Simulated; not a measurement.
SiO$_{2}$:
```yaml
crystal:
  lattice:
    - [5.02842, 0.00000, 0.00000]
    - [0.00000, 5.02842, 0.00000]
    - [0.00000, 0.00000, 7.01050]
  atoms:
    - { symbol: Si, position: [0.20197, 0.20197, 0.00000] }
    - { symbol: Si, position: [0.29803, 0.70197, 0.75000] }
    - { symbol: Si, position: [0.79803, 0.79803, 0.50000] }
    - { symbol: Si, position: [0.70197, 0.29803, 0.25000] }
    - { symbol: O, position: [0.60185, 0.73960, 0.67830] }
    - { symbol: O, position: [0.76040, 0.10185, 0.42830] }
    - { symbol: O, position: [0.39815, 0.26040, 0.17830] }
    - { symbol: O, position: [0.23960, 0.89815, 0.92830] }
    - { symbol: O, position: [0.10185, 0.76040, 0.57170] }
    - { symbol: O, position: [0.26040, 0.39815, 0.82170] }
    - { symbol: O, position: [0.89815, 0.23960, 0.07170] }
    - { symbol: O, position: [0.73960, 0.60185, 0.32170] }
```

Relaxed with PBEsol. Special points in fractions of this cell's reciprocal vectors: Γ (0.000, 0.000, 0.000); X (0.000, 0.500, 0.000); M (0.500, 0.500, 0.000); Z (0.000, 0.000, 0.500); R (0.000, 0.500, 0.500); A (0.500, 0.500, 0.500).

**Question.** List the band energies nearest the valence-band maximum at these points for PBEsol (plane waves, PAW).

**Answer.** In eV from the valence-band maximum; about four levels below and three above (degenerate sets whole), none deeper than 8.9 eV; points with the same levels are listed once.

```json
[
 {"k": "Γ", "below": "-0.68 -0.28 -0.28 0.00", "above": "5.57 8.67 8.67"},
 {"k": "X", "below": "-0.64 -0.64 -0.48 -0.48", "above": "7.57 7.57 9.13 9.13"},
 {"k": "M", "below": "-0.59 -0.59 -0.55 -0.55", "above": "8.56 8.56 8.66 8.66"},
 {"k": "Z", "below": "-0.52 -0.52 -0.39 -0.39", "above": "6.80 6.80 9.27 9.27"},
 {"k": "R", "below": "-0.92 -0.92 -0.17 -0.17", "above": "7.83 7.83 8.84 8.84"},
 {"k": "A", "below": "-0.63 -0.63 -0.63 -0.63", "above": "9.07 9.07 9.07 9.07"}
]
```

Space group P4_32_12. The first step of the workflow began from a Materials Project structure, measured or hypothetical; the Crystallography Open Database files this formula in space group No. 96, but the cells were not matched. It is not the phase usual at ambient conditions (space group No. 92, 152, 154). The cell was relaxed with PBEsol under the symmetry of its start; whether a distortion lowers the energy is not shown.

Potentials: the earlier of the program's two PAW sets. The files were generated under PBE; for other functionals the program regenerates the frozen cores, and for LDA and PBEsol the local potential too.
